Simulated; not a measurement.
Re:
```cif
data_Re2
_chemical_formula_sum 'Re2'
_space_group_name_H-M_alt 'P 1'
_space_group_IT_number 1
_cell_length_a 3.95579
_cell_length_b 3.95579
_cell_length_c 3.95579
_cell_angle_alpha 60.000
_cell_angle_beta 60.000
_cell_angle_gamma 60.000
loop_
_space_group_symop_operation_xyz
  'x, y, z'
loop_
_atom_site_label
_atom_site_type_symbol
_atom_site_fract_x
_atom_site_fract_y
_atom_site_fract_z
_atom_site_occupancy
Re1 Re 0.00000 0.00000 0.00000 1
Re2 Re 0.25000 0.25000 0.25000 1
```

Relaxed with PBEsol.

Problem. Decompose the optical modes at the zone centre into irreducible representations, and say which are infrared and Raman allowed.

Solution. Point group m-3m: Γ_opt = T2g. Infrared: none. Raman: T2g.

Problem. Assign frequencies (DFPT, DFT-PBEsol with PAW potentials).

Solution. T2g 211 cm⁻¹.

Space group Fd-3m (diamond). The start of the workflow was typed in or built on a structure type; neither database checked (COD, Materials Project) lists it. It is not the phase usual at ambient conditions (space group No. 194). The cell was relaxed with PBEsol under the symmetry of its start. At this level the phase is mechanically unstable. The run is not spin-polarised. As this level gives no gap, phonon frequencies hold no LO–TO term and depend on the k-mesh and smearing (Fermi–Dirac, 0.1 eV here). Spin–orbit coupling is left out wherever it is not named.

Potentials: the earlier of the program's two PAW sets. The files were generated under PBE; for other functionals the program regenerates the frozen cores, and for LDA and PBEsol the local potential too.
